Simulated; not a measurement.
### Question
BaTiO$_{3}$ in space group R3m (No. 160; Ba on 3a, Ti on 3a, O on 9b) is relaxed with plane-wave PAW HSE06. What lattice parameters of the conventional cell result?

### Answer
a = 5.665 Å, c = 6.986 Å.

### Question
Give the free coordinates with the occupied sites.

### Answer
In one choice of origin and axes:

```tsv
atom	site	symmetry	x	y	z
Ba	3a	3m	0.0000	0.0000	0.0022
Ti	3a	3m	0.0000	0.0000	0.5164
O	9b	.m	0.1704	0.3407	0.3175
```

### Question
Is it a metal or does it have a gap at this level?

### Answer
A gap of 4.12 eV, indirect.

This is a known low-temperature phase of the composition, computed here at zero pressure and temperature. Symmetry was held in the HSE06 relaxation; its stability against distortions is not shown here. No spin polarisation was allowed. The hybrid was solved on a coarse mesh, the path and, where they were found, the r²SCAN edge points; its band edges are the extreme levels among these. Spin–orbit coupling is left out wherever it is not named.

Potentials: the earlier of the program's two PAW sets. The files were generated under PBE; for other functionals the program regenerates the frozen cores, and for LDA and PBEsol the local potential too.
